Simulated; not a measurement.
ZrSi2 (C49 type, space group Cmcm)

```
ZrSi2
1.0
    1.84434    -7.42919     0.00000
    1.84434     7.42919     0.00000
    0.00000     0.00000     3.66679
Si Zr
4 2
Cartesian
  1.84434  -6.66063   2.75009
  1.84434   6.66063   0.91670
  1.84434   3.71747   2.75009
  1.84434  -3.71747   0.91670
  1.84434  -1.57259   2.75009
  1.84434   1.57259   0.91670
```

This relaxed cell (volume V₀) is scaled evenly in all directions, its shape held. The atoms relax within the cell's symmetry.

Method: r2SCAN (plane waves to 500 eV, PAW, scalar-relativistic). k mesh 13×13×13 (Γ-centred), Fermi-Dirac smearing 0.05 eV. Energies are smeared free energies. With the shape held, the modulus is that of even scaling; a crystal free to change shape is softer. Relaxed ZrSi2 has the space group of a phase filed in the COD or a table of measured cells, and wasn't matched to it further. ZrSi2 is run without spin polarisation. ZrSi2 was relaxed with its symmetry unable to fall. ΔE is measured from the relaxed starting cell. The last digit holds for this mesh only.

```json
[
 {"V (Å³/atom)": "15.073", "ΔE (meV/atom)": "83.2"},
 {"V (Å³/atom)": "15.352", "ΔE (meV/atom)": "56.0"},
 {"V (Å³/atom)": "15.631", "ΔE (meV/atom)": "34.7"},
 {"V (Å³/atom)": "15.910", "ΔE (meV/atom)": "19.0"},
 {"V (Å³/atom)": "16.189", "ΔE (meV/atom)": "8.2"},
 {"V (Å³/atom)": "16.468", "ΔE (meV/atom)": "2.0"},
 {"V (Å³/atom)": "16.747", "ΔE (meV/atom)": "0.0"},
 {"V (Å³/atom)": "17.027", "ΔE (meV/atom)": "1.9"},
 {"V (Å³/atom)": "17.306", "ΔE (meV/atom)": "7.3"},
 {"V (Å³/atom)": "17.585", "ΔE (meV/atom)": "15.9"},
 {"V (Å³/atom)": "17.864", "ΔE (meV/atom)": "27.5"},
 {"V (Å³/atom)": "18.143", "ΔE (meV/atom)": "41.8"},
 {"V (Å³/atom)": "18.422", "ΔE (meV/atom)": "58.7"}
]
```

Q: What bulk modulus at fixed cell shape B₀ follows from a third-order Birch-Murnaghan fit?

A: 133 GPa.

Q: What is the fitted pressure derivative B₀′?

A: 4.2.

(Under strain, the slope of the energy per volume gives the stress and its curvature an elastic modulus.)
